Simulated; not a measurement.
With plane-wave PAW r²SCAN, SiS2 in the orthorhombic phase (Ibam; Si on 4a, S on 8j) relaxes to a = 5.800 Å, b = 9.906 Å, c = 5.545 Å. Si has 4 nearest neighbours from 2.13 Å (tetrahedral); S has 2 nearest neighbours from 2.13 Å (bent). Against the elements it lies at -0.76 eV/atom, with no fitted shifts.

It is gapped at this level: 3.30 eV (indirect).

Symmetry was held in the r²SCAN relaxation. A crystal of weakly bound chains computed without a dispersion correction: the cell and the soft elastic constants depend strongly on that. The references are the lowest solids computed at this level, not always the standard phases.

Potentials: the later of the program's two PAW sets.
